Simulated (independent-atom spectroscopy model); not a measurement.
## EuZn₂P₂: calculated X-ray and electron spectroscopy data

Density 5.79 g/cm³ (from a DFT-relaxed cell); formula mass 345 g/mol; mass fractions Eu 44.1 %, Zn 37.9 %, P 18.0 %.

**Photoelectron survey.** Simulated survey. Each area is atoms × Dirac-Hartree-Slater cross section × dipole angular factor (unpolarised light) × TPP-2M mean free path, with flat transmission and tabulated elemental binding energies, so there are no chemical shifts. The TPP-2M gap parameter is set to 0, which shortens the paths if the solid is an insulator. The tabulated P 2p energy lies about 5 eV above that of elemental phosphorus, near the values of phosphates. At this photon energy non-dipole terms are ignored and TPP-2M is extrapolated. Listed are full shells bound by more than 14 eV, with kinetic energy above 150 eV and area above 1 % of the strongest (a doublet is listed only if both partners pass the cuts on binding and kinetic energy, and then whole if its stronger partner passes 1 %); Auger lines and the 2s levels of N, O and F are left out, and shallow levels are bands in real solids.

Conditions: photon energy 2984.3 eV, 45° between source and analyser.

Peaks as binding energy (eV) (assignment, relative intensity): 22.0 (Eu 5p, 4.6), 32.0 (Eu 5s, 1.6), 88.6 (Zn 3p3/2, 13.7), 91.4 (Zn 3p1/2, 7.3), 127.7 (Eu 4d5/2, 22.1), 133.0 (Eu 4d3/2, 15.6), 135.3 (P 2p3/2, 3.8), 136.2 (P 2p1/2, 1.9), 139.8 (Zn 3s, 10.6), 189.3 (P 2s, 9.1), 257.0 (Eu 4p3/2, 20.6), 284.0 (Eu 4p1/2, 10.7), 360.0 (Eu 4s, 8.5), 1021.8 (Zn 2p3/2, 88.5), 1044.9 (Zn 2p1/2, 46.5), 1127.5 (Eu 3d5/2, 100.0), 1158.6 (Eu 3d3/2, 70.1), 1196.2 (Zn 2s, 47.4), 1481.0 (Eu 3p3/2, 59.7), 1614.0 (Eu 3p1/2, 27.7), 1800.0 (Eu 3s, 16.6), 2145.5 (P 1s, 61.2).

**X-ray optical constants.** Computed refractive index n = 1 − δ + iβ (Henke tables, independent atoms, no near-edge structure). The attenuation length counts photoabsorption alone, and no critical angle is given where β exceeds 0.3 δ.

```tsv
hν (eV)	δ	β	attenuation length (μm)	critical angle (°)
221	1.070e-02	8.381e-03	0.0533	–
676.8	1.522e-03	3.706e-04	0.393	3.16
1080	4.327e-04	2.594e-04	0.352	–
1260	4.730e-04	3.131e-04	0.250	–
4460	5.209e-05	4.936e-06	4.48	0.585
4510.8	5.090e-05	4.738e-06	4.62	0.578
6403.8	2.446e-05	1.326e-06	11.6	0.401
12398.4	6.916e-06	5.616e-07	14.2	0.213
```

The total electron density is 1.55 per Å³.

**Electron mean free paths.** Computed with TPP-2M (inelastic) and free-atom Dirac partial waves (elastic, transport); the effective attenuation length for overlayers is L = λ(1 − 0.738 ω) with albedo ω = λ/(λ + λ_tr). The TPP-2M gap parameter is set to 0, which shortens the paths if the solid is an insulator. Both formulas are extrapolated above 2 keV.

TPP-2M valence count per formula unit: 42; free-electron plasmon energy 24.2 eV.

| energy (eV) | inelastic λ (nm) | elastic (nm) | transport (nm) | albedo | attenuation length (nm) |
| --- | --- | --- | --- | --- | --- |
| 100 | 0.493 | 0.346 | 1.05 | 0.320 | 0.376 |
| 200 | 0.643 | 0.466 | 1.43 | 0.311 | 0.496 |
| 300 | 0.808 | 0.566 | 1.84 | 0.305 | 0.626 |
| 500 | 1.13 | 0.737 | 2.84 | 0.284 | 0.891 |
| 1090 | 1.99 | 1.14 | 6.73 | 0.228 | 1.65 |
| 2660 | 4.01 | 1.94 | 21.8 | 0.155 | 3.55 |
| 3000 | 4.42 | 2.09 | 25.7 | 0.147 | 3.94 |
| 10000 | 12.0 | 4.66 | 156 | 0.072 | 11.4 |
